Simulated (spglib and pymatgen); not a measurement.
SrVO₃ in Pm-3m

```cif
data_O3SrV
_chemical_formula_sum 'Sr1 V1 O3'
_space_group_name_H-M_alt 'Pm-3m'
_space_group_IT_number 221
_space_group_name_Hall '-P 4 2 3'
_cell_length_a 3.90089
_cell_length_b 3.90089
_cell_length_c 3.90089
_cell_angle_alpha 90.000
_cell_angle_beta 90.000
_cell_angle_gamma 90.000
loop_
_atom_site_label
_atom_site_type_symbol
_atom_site_symmetry_multiplicity
_atom_site_Wyckoff_symbol
_atom_site_fract_x
_atom_site_fract_y
_atom_site_fract_z
_atom_site_occupancy
Sr1 Sr 1 a 0.00000 0.00000 0.00000 1
V1 V 1 b 0.50000 0.50000 0.50000 1
O1 O 3 c 0.00000 0.50000 0.50000 1
```

Do the factor-group analysis of the Γ-point phonons.

Point group m-3m, 5 atoms in the primitive cell, 15 modes. Γ = 4T1u + T2u. Acoustic: T1u. IR active: 3T1u. Raman active: none. Silent: T2u. (Labels as in phonopy's character tables, standard setting.)

Structure: Materials Project mp-18717, relaxed with DFT. By spglib and pymatgen, symprec 0.01 Å.
